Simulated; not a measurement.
### Question
Monolayer Sn (P-4m2 in the vacuum cell, 4 atoms; Sn with 3 neighbours) is relaxed with the unnamed program at the r²SCAN+D4 level (PAW). What in-plane lattice and thickness result?

### Answer
a = 6.631 Å; 0.51 Å between the outermost nuclei.

Electronic character: metallic. Work function: 4.55 eV.

The layer was typed in or built on a layer type; whether it exists free-standing was not checked. Symmetry was held in the r²SCAN+D4 relaxation; whether a distortion lowers the energy is not shown. The pairwise dispersion correction was not fitted to metals. Scalar-relativistic: spin–orbit coupling is off unless named, which matters more the heavier the elements.

Potentials: the later of the program's two PAW sets.
